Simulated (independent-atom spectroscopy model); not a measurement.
Al₅AgS₈: ion backscattering

Material: Al₅AgS₈, density 3.14 g/cm³ (from a DFT-relaxed cell). Simulated ion backscattering from a thin film (Rutherford cross sections with L'Ecuyer screening, mean atomic weights, no energy loss or resonances); ideal resolution, and atoms about as light as the ion give no peak.

Input settings:

```yaml
task: "rbs"
elements: ["Al", "Ag", "S"]
counts: [5, 1, 8]
density: 3.14   # g/cm^3
ion: "He"
ion_energy: 2.0   # MeV
scattering_angle: 160   # deg
```

Conditions: 2 MeV ⁴He ions, scattering angle 160°.

| energy (keV) | assignment | relative intensity | kinematic factor | cross section (b/sr) |
| --- | --- | --- | --- | --- |
| 1120 | Al | 37.0 | 0.5600 | 0.223 |
| 1229 | S | 90.8 | 0.6145 | 0.342 |
| 1732 | Ag | 100.0 | 0.8659 | 3.01 |

Q: How do the shares of the listed intensity compare with the atomic fractions?

A: Ag: 43.9 % of the intensity, 7.1 % of the atoms; S: 39.9 % of the intensity, 57.1 % of the atoms; Al: 16.3 % of the intensity, 35.7 % of the atoms. The Rutherford cross section grows roughly as Z².
